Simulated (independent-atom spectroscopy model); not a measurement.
**Angle-resolved photoemission from 1.7 nm TiN on GaN**

Model calculation of the angle-resolved photoelectron peak ratio of a uniform film on a substrate, with effective attenuation lengths from TPP-2M inelastic mean free paths (nominal band gaps) corrected for elastic scattering by the single-scattering albedo, Dirac-Hartree-Slater cross sections, magic-angle geometry in the dipole approximation. Angles are from the surface normal. Film TiN (4.73 g/cm³) on GaN (6.15 g/cm³), photon energy 5414.7 eV, peaks Ti 1s (film) and Ga 2s (substrate).

Attenuation lengths: 0.852 nm for the film peak in the film, 5.71 nm for the substrate peak in the film and 5.36 nm in the substrate.

The ratio is R = R∞·[1 − exp(−d/(L_f cos θ))]/exp(−d/(L_s cos θ)), with L_f and L_s the first two lengths and R∞ = 0.8947 the ratio of the bulk signals, which holds the third.

| emission angle (°) | film/substrate ratio |
| --- | --- |
| 0 | 1.04 |
| 10 | 1.05 |
| 20 | 1.08 |
| 30 | 1.14 |
| 40 | 1.22 |
| 45 | 1.28 |
| 50 | 1.36 |
| 55 | 1.46 |
